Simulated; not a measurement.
SnSe (rock salt)

```
SnSe
1.0
    4.20738     2.42913     6.86912
    0.00000     2.42913     6.86912
    0.00000    -2.42913     3.43456
Sn Se
2 2
Direct
  0.00000   0.50000   0.50000
  0.50000   0.50000   0.50000
  0.00000   0.00000   0.00000
  0.50000   0.00000   0.00000
```

The atoms are displaced by Q × the pattern below, of wave vector X = (0.5, 0.5, 0.0), at fixed cell (Q in Å). By its forces on this mesh it is no single normal mode but a mixture. (q is in reciprocal vectors of the primitive cell; the cell shown is doubled to hold the pattern.)

| atom | x | y | z |
|---|---|---|---|
| Sn1 | 0.000 | 0.072 | 0.052 |
| Sn2 | 0.000 | -0.072 | -0.052 |
| Se3 | 0.000 | 0.814 | 0.581 |
| Se4 | 0.000 | -0.814 | -0.581 |

These are PBEsol (plane waves to 420 eV, PAW, scalar-relativistic) values and carry that method's errors. k mesh 10×10×10 (Γ-centred), Fermi-Dirac smearing 0.05 eV. SnSe was relaxed with its symmetry unable to fall. The relaxation of SnSe began in P3_121 and ended in this group. This is one of several known forms of SnSe; the measured ambient cells at hand have space group No. 62.

At one point of the scan the forces (eV/Å) are:

| atom | Fx | Fy | Fz |
|---|---|---|---|
| Sn1 | 0.000 | 0.019 | 0.014 |
| Sn2 | 0.000 | -0.019 | -0.014 |
| Se3 | 0.000 | 0.242 | 0.174 |
| Se4 | 0.000 | -0.242 | -0.174 |

Problem. Which point is it?
A. Q = -0.090 Å
B. Q = -0.030 Å
C. Q = -0.150 Å

Solution. C, Q = -0.150 Å

(A displaced cell: forces are minus the slopes of the energy, force constants its curvatures, and phonons follow from these.)
